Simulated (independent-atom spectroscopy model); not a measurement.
Simulated: angle-resolved photoelectron peak ratio of a uniform film on a substrate, with effective attenuation lengths from TPP-2M inelastic mean free paths (nominal band gaps) corrected for elastic scattering by the single-scattering albedo, Dirac-Hartree-Slater cross sections, magic-angle geometry in the dipole approximation. Angles are from the surface normal. Film SrTiO₃ (5.09 g/cm³) on Si (2.33 g/cm³), photon energy 1486.7 eV, peaks O 1s (film) and Si 2s (substrate).

Attenuation lengths: 1.59 nm for the film peak in the film, 2.12 nm for the substrate peak in the film and 2.75 nm in the substrate.

Task: The model is R = R∞·[1 − exp(−d/(L_f cos θ))]/exp(−d/(L_s cos θ)), with L_f and L_s the lengths of the film and substrate peaks in the film, and R∞ = 1.766 the ratio of the two bulk signals. How thick is the film?

| emission angle (°) | film/substrate ratio |
| --- | --- |
| 0 | 0.820 |
| 10 | 0.835 |
| 20 | 0.880 |
| 30 | 0.965 |
| 40 | 1.11 |
| 45 | 1.22 |
| 50 | 1.37 |
| 55 | 1.57 |

Result: d = 0.66 nm. At normal emission 1 − exp(−d/L_f) = 0.340 and exp(−d/L_s) = 0.732, which gives R ≈ 0.820.
